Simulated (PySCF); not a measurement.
A molecule has these computed properties:

- highest occupied level (r2SCAN/def2-TZVP, PySCF; gas phase, geometry TPSSh-D3(BJ)/def2-SVP) = -6.92 eV
- mean static polarisability (r2SCAN/def2-TZVP, PySCF; gas phase, geometry TPSSh-D3(BJ)/def2-SVP) = 40.2 bohr³
- mean static polarisability (PBE/def2-TZVP, PySCF; gas phase, geometry PBE0-D3(BJ)/def2-SVP) = 40.6 bohr³
- dipole moment (PBE/def2-TZVP, PySCF; gas phase, geometry TPSSh-D3(BJ)/def2-SVP) = 2.84 D
- orbital gap (PBE/def2-TZVP, PySCF; gas phase, geometry PBE0-D3(BJ)/def2-SVP) = 5.55 eV
- orbital gap (r2SCAN/def2-TZVP, PySCF; gas phase, geometry TPSSh-D3(BJ)/def2-SVP) = 6.05 eV
- orbital gap (r2SCAN/def2-TZVP, PySCF; gas phase, geometry PBE0-D3(BJ)/def2-SVP) = 6.11 eV
- mean static polarisability (r2SCAN/def2-TZVP, PySCF; gas phase, geometry PBE0-D3(BJ)/def2-SVP) = 39.8 bohr³
- dipole moment (r2SCAN/def2-TZVP, PySCF; gas phase, geometry TPSSh-D3(BJ)/def2-SVP) = 2.88 D

Question: To which candidate do these values belong?
A) C5H9N (SMILES CN1CC=CC1)
B) C2H3N3 (SMILES c1nc[nH]n1)
C) C4H4F2 (SMILES F[C@@H]1C=C[C@H]1F)
D) C3H10InN (SMILES C[NH][In]([CH3])[CH3])

Answer: B, C2H3N3 (SMILES c1nc[nH]n1). The others differ: C3H10InN (SMILES C[NH][In]([CH3])[CH3]) has orbital gap 3.58 eV (PBE/def2-TZVP, PySCF; gas phase, geometry r2SCAN-D4/def2-SVP) and highest occupied level -4.90 eV (r2SCAN/def2-TZVP, PySCF; gas phase, geometry r2SCAN-D4/def2-SVP); C5H9N (SMILES CN1CC=CC1) has dipole moment 0.43 D (PBE/def2-TZVP, PySCF; gas phase, geometry B3LYP-D3(BJ)/def2-SVP) and dipole moment 0.47 D (r2SCAN/def2-TZVP, PySCF; gas phase, geometry B3LYP-D3(BJ)/def2-SVP); C4H4F2 (SMILES F[C@@H]1C=C[C@H]1F) has dipole moment 1.88 D (PBE/def2-TZVP, PySCF; gas phase, geometry PBE-D3(BJ)/def2-SVP) and mean static polarisability 46.6 bohr³ (PBE/def2-TZVP, PySCF; gas phase, geometry PBE-D3(BJ)/def2-SVP).
